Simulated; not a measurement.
The cell is the one relaxed in the Materials Project (mp-1009018), not relaxed further here; entries there can be hypothetical. The listed cell was then made from it by scaling, straining or moving an atom.

An input for InAg: DFT, r2SCAN, PAW with the program's default frozen-core files, scalar-relativistic. The PAW files were made with PBE; their cores are remade for this functional.

```yaml
crystal:
  lattice:
    - [3.4297884018, 0.0, 0.0]
    - [0.0, 3.4297884018, 0.0]
    - [0.0, 0.0, 3.4297884018]
  atoms:
    - { symbol: In, position: [0.5, 0.5, 0.5] }
    - { symbol: Ag, position: [0.0, 0.0, 0.0] }
kpoints:
  mp_grid: { grid: [12, 12, 12] }
scf:
  occupations: { method: fermi_dirac, width: 0.08 }
hamiltonian:
  xc: r2scan
  pseudopotentials: { kind: paw }
output:
  forces: true
  stress: true
  eigenvalues: true
  efg: { contact_densities: true }
```

The results part of the log:

```
SCF 1 converged in 7 iterations: F = -13215.667012 eV  dr2 = 1.40e-8
  greatest PAW one-centre occupation: 1.001 electrons in one spin orbital (limit 2), on the Ag atom at site 1 (counted from 0), in its partial waves of l = 1
SCF converged after 7 iterations
Free energy (F): -13215.667012 eV
Harris-Foulkes:  -13215.667012 eV  (|F-HF|=3.65e-9)
Internal energy: -13215.652576 eV  (E = F + TS)
E sigma→0 (E₀):  -13215.659794 eV
Entropy (-TS):   -0.014437 eV (-7.218 meV/atom)
Fermi energy:    14.590472 eV
--- Per-component energies (eV) ---
  E_band       = -299.510449
  E_kinetic    = 770.656650
  E_local      = -3486.279562  (includes V_loc(G=0)·N_el)
  E_nonlocal   = 448.215565
  E_hartree    = 1524.840913
  E_xc         = -379.967187
  E_vxc        = -370.832753  (∫ρ·V_xc dr)
  E_paw        = -8105.248670  (= ΣΔE_a)
  E_vpaw       = -737.621613  (= ΣTr[D̂ρ^β])
  E_aug_tail   = 0.000064  (compensation charges beyond the density's cutoff)
  E_vtau       = 26.663442  (kinetic-family band-sum trace: ∫τ·v_τ [+ j·A + Jᵃ·Aᵃ] dr)
  E_ewald      = -3988.326583
  E_core_change = 0.456235  (= ΣΔE_core)
  E_smearing   = -0.014437  (= −TS)
  E_closure    = -0.000000  (closes the sum)
  Σ components = -13215.667012   (vs F -13215.667012, Δ=0.00e0)
--- Forces (eV/Å), atoms counted from 1 ---
  atom   1  In     0.00000000     0.00000000    -0.00000000
  atom   2  Ag     0.00000000     0.00000000     0.00000000
  max |Σ_I F_I| component: 1.80e-29 eV/Å
--- Stress (GPa, compression-positive) ---
        1.869671       0.000000       0.000000
       -0.000000       1.869671       0.000000
        0.000000       0.000000       1.869671
  P = ⅓ Tr σ = 1.8697 GPa (18.697 kbar)
--- PAW observables at the nuclei: V_zz in 10²¹ V/m², potentials from the cell's mean, atoms counted from 1 ---
  atom   1  In V_zz =    +0.000000   η = 0.0000   by run symmetry: forbidden
            electrostatic potential = -7944.383227 V   contact ρ = 1132314.953008 e/Å³
  atom   2  Ag V_zz =    +0.000000   η = 0.0000   by run symmetry: forbidden
            electrostatic potential = -7480.816601 V   contact ρ = 947782.049179 e/Å³
--- Band table (eV; the first three rows and the last of 84) ---
  k-point 0: bands = ["-80.8301", "-43.4418", "-43.4418", "-43.4418", "-1.0890", "-1.0890", "-0.8042", "-0.8042", "-0.8042", "4.3676", "8.6105", "8.6105", "9.4968", "9.4968", "9.4968", "17.8715", "17.8716", "17.8716", "21.4967", "23.1870"]
  k-point 1: bands = ["-80.8300", "-43.4425", "-43.4417", "-43.4417", "-1.0865", "-1.0717", "-0.8096", "-0.8096", "-0.8028", "4.4699", "8.6121", "8.6337", "9.4575", "9.4575", "9.4945", "16.9543", "18.0384", "18.0384", "21.8953", "23.2064"]
  k-point 2: bands = ["-80.8300", "-43.4444", "-43.4416", "-43.4416", "-1.0797", "-1.0247", "-0.8243", "-0.8243", "-0.7988", "4.7755", "8.6162", "8.6918", "9.3538", "9.3538", "9.4882", "15.2782", "18.5230", "18.5230", "22.2156", "23.2641"]
  k-point 83: bands = ["-80.8289", "-43.4506", "-43.4506", "-43.4506", "-1.0038", "-1.0038", "-1.0038", "-0.6447", "-0.6447", "8.1247", "8.1247", "8.1247", "9.8549", "9.8549", "13.5521", "16.8453", "16.8453", "16.8453", "17.2373", "17.2373"]
```

The run behind this (2 atoms in its input) needed 8.9 s (wall time) on one thread (processor not recorded). The program was a development build.
